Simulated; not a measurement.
Simulated powder pattern, Ag Kα, λ = 0.560885 Å (kinematic, ideal powder, no thermal factors, no anomalous dispersion; the 30 strongest lines at most, above 1 %, up to 2θ = 30°):

| 2θ (°) | d (Å) | I/Imax (%) |
|---|---|---|
| 13.73 | 2.347 | 24 |
| 14.88 | 2.166 | 25 |
| 15.62 | 2.063 | 100 |
| 20.30 | 1.592 | 16 |
| 23.89 | 1.355 | 19 |
| 26.36 | 1.230 | 21 |
| 27.66 | 1.173 | 3.0 |
| 28.26 | 1.149 | 22 |
| 28.67 | 1.133 | 16 |

The pattern belongs to a structure relaxed with LDA (plane waves, PAW).

Q: Which of these materials gives this?
A) Ru, hcp (Mg type)
B) Cd, hcp (Mg type)
C) Tc, hcp (Mg type)
D) Li, hcp (Mg type)

A: C, Tc, hcp (Mg type)

Q: Give the lattice parameters.

A: a = 2.710 Å, c = 4.332 Å.

Space group P6_3/mmc (hcp (Mg type)). The cell was relaxed with LDA under the symmetry of its start. The run is not spin-polarised. Axis ratios of metals converge slowly with the k-mesh, so a and c are less sure than the volume.

Potentials: the earlier of the program's two PAW sets (Tc and Pm come from another file). The files were generated under PBE; for other functionals the program regenerates the frozen cores, and for LDA and PBEsol the local potential too.
